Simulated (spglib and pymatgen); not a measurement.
A powder of EuS is cubic.

Simulated powder pattern, Cu Kα1, λ = 1.54056 Å (kinematic, ideal powder, no thermal factors, no anomalous dispersion; the 18 strongest lines at most, above 1 %, up to 2θ = 90°):

```
2θ (°)  I/Imax (%)
------  ----------
26.22           77
30.36          100
43.48           74
51.48           39
53.95           26
63.17           12
69.61           16
71.69           33
79.81           25
85.75           12
```

### Question
What lattice and cell parameters give these lines?

### Answer
With 1/d² = (h² + k² + l²)/a², the values of sin²θ stand in the ratios 3 : 4 : 8 : 11 : 12 : 16 : 19 : 20 : 24 : 27. Centring F, a = 5.882 Å, b = 5.882 Å, c = 5.882 Å, α = 90.00°, β = 90.00°, γ = 90.00°. Lines: 26.22° (111), 30.36° (200), 43.48° (220), 51.48° (311), 53.95° (222), 63.17° (400), 69.61° (331), 71.69° (420), 79.81° (422), 85.75° (511)+(333). The structure behind the pattern has space group Fm-3m (No. 225); the lines alone need not fix it.

Coordinates from mp-20587 of the Materials Project (computed, not measured). (spglib and pymatgen; tolerance 0.01 Å.)
